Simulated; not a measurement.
**Data sheet: Al2O3 (DFT)**

Al$_{2}$O$_{3}$:
```yaml
crystal:
  lattice:
    - [4.91204, 2.76491, 0.00000]
    - [-4.91204, 2.76491, 0.00000]
    - [-3.09184, 0.00000, 4.78642]
  atoms:
    - { symbol: Al, position: [0.15870, 0.99421, 0.51739] }
    - { symbol: Al, position: [0.00579, 0.84130, 0.01739] }
    - { symbol: Al, position: [0.79958, 0.31177, 0.49222] }
    - { symbol: Al, position: [0.68823, 0.20042, 0.99222] }
    - { symbol: O, position: [0.30524, 0.98078, 0.88474] }
    - { symbol: O, position: [0.01922, 0.69476, 0.38474] }
    - { symbol: O, position: [0.87640, 0.13100, 0.86354] }
    - { symbol: O, position: [0.86900, 0.12360, 0.36354] }
    - { symbol: O, position: [0.76075, 0.56594, 0.86715] }
    - { symbol: O, position: [0.43406, 0.23925, 0.36715] }
```

Space group Cc (No. 9); conventional cell a = 9.824 Å, b = 5.530 Å, c = 5.698 Å, α = γ = 90.00°, β = 122.86°.

Method: the unnamed program at the PBE level (PAW). Geometry: relaxed at this level of theory. Other levels are named where they apply.

Cell and energy:

- Volume per atom = 13.00 Å³
- Density = 2.60 g/cm³
- Formation energy from the elements (no fitted shifts) = -2.87 eV/atom

Electronic structure:

- Band gap = 3.92 eV (smallest direct gap 3.95 eV)
- Valence-band maximum = on the Γ–C line, 17 % of the way from Γ (k = 0.062, 0.062, 0.000 in fractions of the reciprocal vectors)
- Conduction-band minimum = at Γ
- Electron effective mass = 0.38, 0.46, 0.46 mₑ (principal values)
- Hole effective mass = 1.6, 2.2, 3.6 mₑ (principal values)

The start of the workflow was typed in or built on a structure type; neither database checked (COD, Materials Project) lists it. It is not the phase usual at ambient conditions (space group No. 167). The PBE relaxation kept the symmetry of its start; its stability against distortions is not shown here. The references are the lowest solids computed at this level, not always the standard phases (solids in place of the gases).

Potentials: the earlier of the program's two PAW sets.
